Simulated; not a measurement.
Ba₂ZnN₂:
```
CELL_PARAMETERS angstrom
     -2.06216     2.06216     6.39737
      2.06216    -2.06216     6.39737
      2.06216     2.06216    -6.39737
ATOMIC_POSITIONS crystal
  Ba 0.65547 0.65547 0.00000
  Ba 0.34453 0.34453 0.00000
  Zn 0.00000 0.00000 0.00000
  N  0.85807 0.85807 0.00000
  N  0.14193 0.14193 0.00000
```

Tensor components refer to the Cartesian frame of this cell.

Q: Give the high-frequency dielectric tensor and the Born effective charge tensors of the independent atoms from DFPT, the unnamed program at the PBEsol level (PAW).

A: 
ε∞:
```
6.03  0.00  0.00
0.00  6.03  0.00
0.00  0.00  10.8
```
Z* of atom 1 (Ba), rows: field, columns: displacement, in e:
```
2.68  0.00  0.00
0.00  2.68  0.00
0.00  0.00  3.72
```
Z* of atom 3 (Zn), rows: field, columns: displacement, in e:
```
-0.30   0.00   0.00
 0.00  -0.30   0.00
 0.00   0.00   2.47
```
Z* of atom 4 (N), rows: field, columns: displacement, in e:
```
-2.53   0.00   0.00
 0.00  -2.53   0.00
 0.00   0.00  -4.96
```

Static charges for comparison (Bader): Ba1 +1.31, Zn3 +0.49, N4 -1.55 e. Born charges measure polarisation by displacement and can exceed these by far.

Space group I4/mmm. The workflow started from a Materials Project entry (that database holds measured and hypothetical structures alike); the Crystallography Open Database files this formula in space group No. 139, but the cells were not matched. Its standing as an ambient phase is unchecked. The PBEsol relaxation kept the symmetry of its start; whether a distortion lowers the energy is not shown. Scalar-relativistic: spin–orbit coupling is off unless named, which matters more the heavier the elements.

Potentials: the later of the program's two PAW sets.
